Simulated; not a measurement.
Is this Ga2SnO4 stable against decomposition?

Theory: DFT PBE, scalar-relativistic, plane waves, PAW. All cells share a 420 eV cutoff and Γ-centred k meshes spaced about 0.3 Å⁻¹ or finer (0.25 for metals, 2π included). No spin polarisation.

Formation energies are uncorrected and refer to the elements' standard structures at the same level (O₂ as a molecule). The references include grey tin.

All energies are static (0 K, no zero-point motion). Weakly bound directions are ill-defined at this level, which has no dispersion term (SnO P4/nmm).

The competitors are the elements and 8 reference phases of this chemical system (from databases or known types: Ga2O, Ga2O3, GaSn3, Sn2O, Sn3O, Sn3O4, SnO, SnO2), relaxed at the same level; other known phases may be missing.

The candidate was reached from: random cell.

Space group P1 (No. 1). a = 5.238 Å, b = 5.252 Å, c = 5.287 Å, α = 65.35°, β = 63.80°, γ = 65.64°
| atom | site | symmetry | x | y | z |
| --- | --- | --- | --- | --- | --- |
| Ga | 1a | 1 | 0.6019 | 0.6184 | 0.8959 |
| Ga | 1a | 1 | 0.3323 | 0.3742 | 0.6519 |
| Sn | 1a | 1 | 0.9335 | 0.8380 | 0.1527 |
| O | 1a | 1 | 0.6617 | 0.4247 | 0.6472 |
| O | 1a | 1 | 0.3164 | 0.5107 | 0.2688 |
| O | 1a | 1 | 0.9727 | 0.5984 | 0.8790 |
| O | 1a | 1 | 0.3230 | 0.9878 | 0.8224 |

Problem. Where does it stand against these competitors?

Solution. Not stable. Its formation energy is -1.617 eV/atom. The lowest competing mixture at this composition is this:

```json
{"phase": "Ga2O3", "space group": "C2/m (No. 12)", "source": "Materials Project", "share of atoms": "0.7143", "ΔE_f (eV/atom)": "-1.823"}
{"phase": "SnO", "space group": "P4/nmm (No. 129)", "source": "COD", "share of atoms": "0.2857", "ΔE_f (eV/atom)": "-1.261"}
```

The mixture lies at -1.662 eV/atom, and the candidate lies 45 meV/atom above it. The candidate matches no cell in the subsets of the Crystallography Open Database and the Materials Project at hand. That margin is within the range where metastable phases are often made. Phonons aren't part of this comparison.
